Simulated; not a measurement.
IrO2 (rutile)

```
IrO2
1.0
    4.52926     0.00000     0.00000
    0.00000     4.52926     0.00000
    0.00000     0.00000     3.17980
Ir O
2 4
Direct
  0.00000   0.00000   0.00000
  0.50000   0.50000   0.50000
  0.30843   0.30843   0.00000
  0.80843   0.19157   0.50000
  0.19157   0.80843   0.50000
  0.69157   0.69157   0.00000
```

Calculation: PBE (plane waves to 420 eV, PAW, scalar-relativistic). Harmonic phonons by density-functional perturbation theory on a 10×10×16 k mesh, in cm⁻¹ and rounded to 5; i marks imaginary ones, q is in fractions of the reciprocal vectors of the cell shown, and the three acoustic modes at Γ are left out. The program warned that its band solver left a few bands short of their tolerance. IrO2 is run without spin polarisation and with no Hubbard U. IrO2 was relaxed with its symmetry unable to fall. Spin-orbit coupling is left out, though Ir is heavy.

### Question
Is the structure dynamically stable at Γ, X = (0.5, 0.0, 0.0), M = (0.5, 0.5, 0.0), Z = (0.0, 0.0, 0.5)?

### Answer
No imaginary mode at these points (lowest 95 cm⁻¹ at M = (0.5, 0.5, 0.0)); other wave vectors were not tested.

### Question
List the wavenumbers at Γ, X = (0.5, 0.0, 0.0), M = (0.5, 0.5, 0.0), Z = (0.0, 0.0, 0.5), with degeneracies.

### Answer
```tsv
q	wavenumbers (cm⁻¹)
Γ	175, 180, 225 (×2), 365 (×2), 365, 540 (×2), 665, 685, 695, 705, 710 (×2)
X = (0.5, 0.0, 0.0)	120 (×2), 140 (×2), 170 (×2), 295 (×2), 375 (×2), 570 (×2), 610 (×2), 695 (×2), 705 (×2)
M = (0.5, 0.5, 0.0)	95 (×2), 125 (×2), 210 (×2), 265 (×2), 390 (×2), 525 (×2), 675 (×2), 710 (×2), 710 (×2)
Z = (0.0, 0.0, 0.5)	170 (×2), 190 (×2), 280 (×2), 305 (×2), 350 (×2), 560 (×2), 620 (×2), 620 (×2), 730 (×2)
```
